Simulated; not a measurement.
B3As4 and its competing phases

These are results of an electronic-structure code, DFT PBE, scalar-relativistic, plane waves, PAW, not measurements. All cells share a 420 eV cutoff and Γ-centred k meshes spaced about 0.3 Å⁻¹ or finer (0.25 for metals, 2π included). No spin polarisation.

Energies over the elements count from the elements' standard structures at the same level, with no fitted energy shifts.

These are static total energies at zero pressure. In B3As4 P-43m an odd number of electrons in the primitive cell allows no gap without spin; a larger cell or a magnetic state could open one. The reference form of As is held partly by dispersion forces, which this level lacks.

The competitors are the elements and 2 reference phases of this chemical system (from databases or known types: B6As, BAs), relaxed at the same level; other known phases may be missing.

The candidate was reached from: a cell proposed by chemical analogy.

```cif
data_structure
_symmetry_space_group_name_H-M 'P-43m'
_symmetry_Int_Tables_number 215
_cell_length_a 4.7690
_cell_length_b 4.7690
_cell_length_c 4.7690
_cell_angle_alpha 90.000
_cell_angle_beta 90.000
_cell_angle_gamma 90.000
_cell_volume 108.46
loop_
_atom_site_label
_atom_site_type_symbol
_atom_site_symmetry_multiplicity
_atom_site_Wyckoff_symbol
_atom_site_fract_x
_atom_site_fract_y
_atom_site_fract_z
_atom_site_occupancy
B1 B 3 c 0.50000 0.00000 0.50000 1
As1 As 4 e 0.75243 0.75243 0.24757 1
```

The lowest competing mixture at this composition:

```json
{"phase": "As", "space group": "-", "source": "element", "share of atoms": "0.5000", "ΔE_f (eV/atom)": "-0.0010"}
{"phase": "B6As", "space group": "R-3m (No. 166)", "source": "Materials Project", "share of atoms": "0.5000", "ΔE_f (eV/atom)": "-0.174"}
```

The lowest database cell of As (-0.0010) lies slightly below the reference, hence the non-zero entry.

Question: What are the hull's energy here, the candidate's formation energy and its margin?

Answer: The hull lies at -0.087 eV/atom, the weighted sum of the last column. The candidate has 0.219 eV/atom, which is 0.31 eV/atom above it. The candidate matches no cell in the subsets of the Crystallography Open Database and the Materials Project at hand. The margin is far too high for a likely synthesis.
